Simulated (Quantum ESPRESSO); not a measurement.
## PSiF3O3 (convergence and cost over cutoff and k mesh)

A calculation, not a measurement. The program is pw.x of Quantum ESPRESSO 7.5 (plane-wave density functional theory). The cell is made up: 8 atoms on a quartz lattice with one site empty, with randomly drawn elements, strain and displacements, not relaxed. PseudoDojo standard norm-conserving files (v0.5 for PBE, v0.4.1 for LDA and PBEsol) set the functional; there is no spin polarisation, spin-orbit coupling or dispersion term, and the masses in the input are unused placeholders.

Input of the run in row 4:

```
&control calculation='scf', pseudo_dir='./dojo.nc.sr.pbe.v0_5.standard.upf', outdir='./o', disk_io='medium', tprnfor=.true., tstress=.true. /
&system ibrav=0, nat=8, ntyp=4, nbnd=30, ecutwfc=84.00895049, nosym=.true., tot_charge=0,
 occupations='smearing', smearing='fd', degauss=0.0018374661
/
&electrons conv_thr=7.350e-09, electron_maxstep=60, /
ATOMIC_SPECIES
F 1.0 F.upf
O 1.0 O.upf
P 1.0 P.upf
Si 1.0 Si.upf
CELL_PARAMETERS angstrom
5.0093 -0.0451 -0.0643
-2.5437 4.3331 0.0456
-0.0709 0.0171 5.6745
ATOMIC_POSITIONS angstrom
P 2.4067 0.0043 3.6628
Si -1.2155 1.9904 1.899
F 1.2924 1.2891 4.4731
O 3.2388 0.6247 2.5656
F 2.8325 2.4702 0.6252
F 0.2391 1.8105 1.1826
O -1.0998 3.1451 3.0929
O 0.6981 3.6682 4.975
K_POINTS automatic
5 5 4 1 1 1
```

The same cell was run at these settings. Meshes are shifted by half a step, and differences are from the last row, which is itself not exact.

| cutoff (eV) | k mesh | k points solved | threshold (eV) | free energy less the last row's (eV) | pressure (GPa) | largest stress difference (GPa) | largest force difference (eV/Å) | iterations | wall time (s) | k-point pools | processor |
| --- | --- | --- | --- | --- | --- | --- | --- | --- | --- | --- | --- |
| 800 | 2 x 2 x 2 | 4 | 1e-04 | 1.155 | -21.22 | 11.30 | 0.062 | 9 | 32 | 1 | AMD EPYC, Zen 5 class |
| 1143 | 2 x 2 x 2 | 4 | 1e-07 | -0.007 | -10.09 | 0.08 | 0.053 | 12 | 41 | 1 | AMD EPYC, Zen 5 class |
| 778 | 5 x 5 x 4 | 50 | 1e-07 | 1.574 | -24.15 | 14.14 | 0.028 | 12 | 264 | 1 | AMD EPYC, Zen 5 class |
| 1143 | 5 x 5 x 4 | 50 | 1e-07 | 0.002 | -10.09 | 0.02 | 0.002 | 12 | 416 | 1 | AMD EPYC, Zen 5 class |
| 1437 | 7 x 7 x 6 | 147 | 1e-07 | 0.000 | -10.07 | 0.00 | 0.000 | 12 | 319 | 4 | Intel Xeon, 2023 or later |

Each pool is one process. Wall times include start-up and a band step at six k points, which weighs most on the coarsest meshes. The runs were on shared virtual cores whose load varied, so times are rough.